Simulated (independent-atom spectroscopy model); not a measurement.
# Simulated characterisation of SmH₃

Density 6.063 g/cm³ (from a DFT-relaxed cell); formula mass 153 g/mol; mass fractions Sm 98.0 %, H 2.0 %.

**X-ray fluorescence.** Calculated with the Sherman equation for a thick sample under monochromatic light: primary fluorescence only, ideal detector. Only a fixed set of main lines is modelled (Kα, Kβ; from Sc Lℓ, Lη, Lα, Lβ1-4,6,15, Lγ1-3; from Gd Mα and Mβ, which are rough), and Siegbahn partners within 80 eV are merged at their weighted mean. Lines under 1 keV or 0.3 % are left out.

Conditions: 30 keV photons, incidence 30°, take-off 60° from the surface.

```tsv
energy (keV)	assignment	relative intensity	depth (μm)
4.993	Sm Lℓ	3.1	4.0
5.589	Sm Lη	1.6	5.3
5.633	Sm Lα1,2	100.0	5.4
6.196	Sm Lβ4	20.3	6.7
6.206	Sm Lβ1	78.8	6.7
6.317	Sm Lβ3	30.9	7.0
6.370	Sm Lβ6	1.2	7.1
6.587	Sm Lβ2,15	23.8	7.7
7.183	Sm Lγ1	7.6	3.7
7.482	Sm Lγ2,3	5.5	3.1
```

The depth is the 1/e sampling depth of each line in this geometry.

**Photoelectron survey.** Simulated survey. Each area is atoms × Dirac-Hartree-Slater cross section × dipole angular factor (unpolarised light) × TPP-2M mean free path, with flat transmission and tabulated elemental binding energies, so there are no chemical shifts. The TPP-2M gap parameter is set to 0, which shortens the paths if the solid is an insulator. Listed are full shells bound by more than 14 eV, with kinetic energy above 150 eV and area above 1 % of the strongest (a doublet is listed only if both partners pass the cuts on binding and kinetic energy, and then whole if its stronger partner passes 1 %); Auger lines and the 2s levels of N, O and F are left out, and shallow levels are bands in real solids.

Conditions: photon energy 1253.6 eV, 60° between source and analyser.

```csv
binding energy (eV),assignment,relative intensity
21.3,Sm 5p,8.3
37.4,Sm 5s,2.9
129.0,Sm 4d,100.0
247.4,Sm 4p3/2,33.6
265.6,Sm 4p1/2,15.0
347.2,Sm 4s,12.5
```

**Electron-excited X-ray lines.** Simulated for a thin foil from relativistic binary-encounter-Bethe cross sections with tabulated yields, Coster-Kronig feeding and branching; no absorption or detector response. Only a fixed set of main lines is modelled (Kα, Kβ; from Sc Lℓ, Lη, Lα, Lβ1-4,6,15, Lγ1-3; from Gd Mα and Mβ, which are rough), and Siegbahn partners within 80 eV are merged at their weighted mean. Lines under 0.5 % are left out.

Conditions: 80 keV beam, spectrum up to 10 keV.

Peaks as energy (keV) (assignment, relative intensity): 4.993 (Sm Lℓ, 4.1), 5.589 (Sm Lη, 1.1), 5.633 (Sm Lα1,2, 100.0), 6.196 (Sm Lβ4, 6.5), 6.206 (Sm Lβ1, 43.7), 6.317 (Sm Lβ3, 9.5), 6.370 (Sm Lβ6, 0.94), 6.587 (Sm Lβ2,15, 16.7), 7.183 (Sm Lγ1, 7.5), 7.482 (Sm Lγ2,3, 3.8).
